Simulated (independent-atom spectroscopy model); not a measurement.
# X-ray reflectivity of LiF / SiC

Model calculation of the specular X-ray reflectivity by Parratt recursion with Névot-Croce roughness and Henke factors; no beam divergence or background; θ is the grazing angle of incidence, not 2θ. Photon energy 6930.3 eV; layers from the top.

| layer | density (g/cm³) | thickness (nm) | roughness of its top (nm) |
| --- | --- | --- | --- |
| LiF | 2.59 | 4.18 | 0.75 |
| SiC | 3.21 | substrate | 0.42 |

```
θ (°)  log₁₀ R
  0.1     0.00
 0.15    -0.01
  0.2    -0.01
 0.25    -0.02
  0.3    -0.11
 0.35    -1.09
  0.4    -1.61
 0.45    -2.03
  0.5    -2.41
 0.55    -2.76
  0.6    -3.08
 0.65    -3.34
  0.7    -3.51
 0.75    -3.59
  0.8    -3.62
 0.85    -3.63
  0.9    -3.65
 0.95    -3.67
    1    -3.71
 1.05    -3.76
  1.1    -3.82
 1.15    -3.89
  1.2    -3.98
 1.25    -4.07
  1.3    -4.18
 1.35    -4.30
  1.4    -4.44
 1.45    -4.59
  1.5    -4.75
 1.55    -4.94
  1.6    -5.15
 1.65    -5.40
  1.7    -5.70
 1.75    -6.07
  1.8    -6.62
 1.85    -7.73
  1.9    -7.57
 1.95    -6.81
    2    -6.48
 2.05    -6.31
  2.1    -6.20
 2.15    -6.15
  2.2    -6.13
 2.25    -6.13
  2.3    -6.15
 2.35    -6.20
  2.4    -6.25
 2.45    -6.32
  2.5    -6.41
 2.55    -6.50
  2.6    -6.61
 2.65    -6.72
  2.7    -6.84
 2.75    -6.97
  2.8    -7.10
 2.85    -7.23
  2.9    -7.36
 2.95    -7.46
    3    -7.55
 3.05    -7.62
```

The reflectivity stays below one half from 0.35° on. Away from its ends the grid shows 1 minimum deeper than 0.02 in log₁₀ R, and log₁₀ R is -7.6 at 3.05°.
